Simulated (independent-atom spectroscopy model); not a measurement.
Photoelectron survey of SmNi₅

Material: SmNi₅, density 8.832 g/cm³ (from a cell in the Crystallography Open Database). Peak areas are calculated for a homogeneous solid (computed cross sections, dipole angular factors, TPP-2M paths, tabulated binding energies of the elements, no chemical shifts). The TPP-2M gap parameter is set to 0, which shortens the paths if the solid is an insulator. At this photon energy non-dipole terms are ignored and TPP-2M is extrapolated. Listed are full shells bound by more than 14 eV, with kinetic energy above 150 eV and area above 1 % of the strongest (a doublet is listed only if both partners pass the cuts on binding and kinetic energy, and then whole if its stronger partner passes 1 %); Auger lines and the 2s levels of N, O and F are left out, and shallow levels are bands in real solids.

Conditions: photon energy 9251.7 eV, 54.7° between source and analyser.

```tsv
binding energy (eV)	assignment	relative intensity
21.3	Sm 5p	1.2
66.2	Ni 3p3/2	2.7
68.0	Ni 3p1/2	1.5
110.8	Ni 3s	6.6
129.0	Sm 4d	3.5
247.4	Sm 4p3/2	5.6
265.6	Sm 4p1/2	3.3
347.2	Sm 4s	3.8
852.7	Ni 2p3/2	19.2
870.0	Ni 2p1/2	10.5
1008.6	Ni 2s	41.6
1083.4	Sm 3d5/2	9.6
1110.9	Sm 3d3/2	7.1
1419.8	Sm 3p3/2	23.4
1541.0	Sm 3p1/2	13.6
1723.0	Sm 3s	13.8
6716.0	Sm 2p3/2	58.7
7312.0	Sm 2p1/2	28.4
7737.0	Sm 2s	15.9
8333.0	Ni 1s	100.0
```

Q: How do the shares of the listed intensity compare with the atomic fractions?

A: Sm: 50.8 % of the intensity, 16.7 % of the atoms; Ni: 49.2 % of the intensity, 83.3 % of the atoms. Subshell cross sections and mean free paths differ from peak to peak.
